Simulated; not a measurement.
Hf₂S:
```
CELL_PARAMETERS angstrom
      3.43717     0.00000     0.00000
     -1.71858     2.97667     0.00000
      0.00000     0.00000    32.00000
ATOMIC_POSITIONS crystal
  Hf 0.66667 0.33333 0.45480
  S  0.00000 0.00000 0.50000
  Hf 0.33333 0.66667 0.54520
```
Free-standing layer in the xy plane with vacuum along z and no interaction between images.

Relaxed with r²SCAN+D4. Special points in fractions of this cell's reciprocal vectors: Γ (0.000, 0.000, 0.000); M (0.500, 0.000, 0.000); K (0.333, 0.333, 0.000).

### Question
List the band energies nearest the Fermi level at these points for r²SCAN+D4 with spin–orbit coupling (plane waves, PAW).

### Answer
In eV from the Fermi level; about four levels below and three above (degenerate sets whole), none deeper than 8.9 eV; points with the same levels are listed once.

```tsv
k	below	above
Γ	-0.45 -0.45 -0.11 -0.11	0.19 0.19 0.80 0.80
M	-6.03 -6.03 -2.94 -2.94	0.06 0.06 0.15 0.15
K	-0.60 -0.60 -0.48 -0.48	0.73 0.73 1.92 1.92
```

Space group P-3m1 (1T M2X-type). The layer was typed in or built on a layer type; whether it exists free-standing was not checked. The cell was relaxed with r²SCAN+D4 under the symmetry of its start; whether a distortion lowers the energy is not shown. The run is not spin-polarised.

Potentials: the later of the program's two PAW sets.
